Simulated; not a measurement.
TiSi2 (C54 type, space group Fddd)

```
TiSi2
1.0
    0.00000     4.13234     4.28268
    2.40310     0.00000     4.28268
    2.40310     4.13234     0.00000
Si Ti
4 2
Direct
  0.66302   0.33698   0.66302
  0.33698   0.66302   0.33698
  0.58698   0.91302   0.58698
  0.91302   0.58698   0.91302
  0.00000   0.00000   0.00000
  0.25000   0.25000   0.25000
```

In this cell atom 6 (Ti, nearest neighbour Si at 2.558 Å; its periodic images, 4.8 Å or more away, move with it) is moved by u·(1.000, 0.000, 0.000) + v·(0.000, 0.000, 1.000); the rest is frozen.

All values below come from PBE (plane waves to 420 eV, PAW, scalar-relativistic). k mesh 10×10×10 (Γ-centred), Fermi-Dirac smearing 0.05 eV. With partly filled bands, energies and forces of such displacements shift with the k mesh and the smearing. Fu and Fv are the components of the force on the atom. TiSi2 is run without spin polarisation. TiSi2 was relaxed with its symmetry unable to fall.

Task: Predict the Fu (eV/Å) at all points of the grid u = -0.380, -0.253, -0.127, 0.000, 0.127, 0.253, 0.380 by v = -0.380, -0.253, -0.127, 0.000, 0.127, 0.253, 0.380.

Result: Fu (eV/Å), with u across and v down:

```
v \ u   -0.380  -0.253  -0.127  0.000  0.127  0.253  0.380
------  ------  ------  ------  -----  -----  -----  -----
-0.380    5.65    3.73    1.86   0.00  -1.86  -3.73  -5.65
-0.253    5.28    3.44    1.70   0.00  -1.70  -3.44  -5.28
-0.127    5.10    3.30    1.62   0.00  -1.62  -3.30  -5.10
0.000     5.05    3.26    1.60   0.00  -1.60  -3.26  -5.05
0.127     5.10    3.30    1.62   0.00  -1.62  -3.30  -5.10
0.253     5.28    3.44    1.70   0.00  -1.70  -3.44  -5.28
0.380     5.65    3.73    1.86   0.00  -1.86  -3.73  -5.65
```

(For displaced atoms, the force is minus the slope of the energy, and its curvature is a force constant, which sets phonon frequencies.)
